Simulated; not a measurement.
**Relaxing FeB₂**

The calculation used DFT PBEsol, scalar-relativistic, plane waves, PAW. Run with 420 eV cutoff, 18×18×18 k-mesh, Gaussian smearing of 0.10 eV, collinear spin.

What was changed: relaxed at 90 GPa.

The starting moments were lost, and the run ended without a moment.

Other phases may be more stable at this pressure.

Command:

```bash
dft run input.yaml --threads 1 --pin off --max-ram 2560MiB --backend cpu --events-out ev --progress --plain --runs-dir out
```

Input:

```yaml
crystal:
  lattice:
    - [2.8991555324, 0.0, 0.0]
    - [-1.4495777662, 2.5107423406, 0.0]
    - [0.0, 0.0, 2.3557629248]
  atoms:
    - { symbol: Fe, position: [0.0, 0.0, 0.0], spin: 0.63 }
    - { symbol: B, position: [0.3333333333, 0.6666666667, 0.5] }
    - { symbol: B, position: [0.6666666667, 0.3333333333, 0.5] }
basis:
  ecutwfc: 420
kpoints:
  mp_grid: { grid: [18, 18, 18] }
hamiltonian:
  xc: pbesol
scf:
  occupations: { method: gaussian, width: 0.1 }
output:
  forces: true
  stress: true
  eigenvalues: true
  populations: true
magnetization:
  spin_polarized: true
relax:
  adjacent_minimum: "off"
  f_tol: 0.008
  max_steps: 50
  cell: { stress_tol: 0.08, p_target: 90.0 }
```

F is the free energy. Steps run on the plane waves of an earlier cell, but the last one, and at times one on the way, on a freshly chosen basis, so a repeated geometry can differ a little in energy. The relaxation lowers the enthalpy F + PV at the target pressure, so F itself can rise.

Steps:

| step | F − F(1) (eV) | largest force component (eV/Å) | V (Å³/atom) | P (GPa) |
| --- | --- | --- | --- | --- |
| 1 | 0.0000 | 0.000 | 5.716 | 94.02 |
| 2 | -0.0306 | 0.000 | 5.733 | 91.84 |
| 3 | -0.0584 | 0.000 | 5.749 | 89.64 |
| 4 | -0.0539 | 0.000 | 5.746 | 89.94 |
| 5 | -0.0530 | 0.000 | 5.745 | 89.99 |
| 6 | -0.0532 | 0.000 | 5.745 | 90.02 |

Relaxed structure:

```xyz
3
Lattice="2.9157 0.0000 0.0000 -1.4579 2.5251 0.0000 0.0000 0.0000 2.3411" Properties=species:S:1:pos:R:3 pbc="T T T"
Fe    0.0000    0.0000    0.0000
B     0.0000    1.6834    1.1705
B     1.4579    0.8417    1.1705
```

Symmetry: P6/mmm, No. 191, hexagonal system. The conventional cell has a = 2.916 Å, b = 2.916 Å, c = 2.341 Å, α = 90.00°, β = 90.00°, γ = 120.00°. Around Fe (site symmetry 6/mmm) lie 12 B at 2.05 Å and 2 Fe at 2.34 Å. B (site symmetry -6m2) has 3 B at 1.68 Å as nearest neighbours.

The run converged. It took 110 s on 1 thread of Arm Neoverse V1, with other jobs on the host, peak memory 0.47 GiB.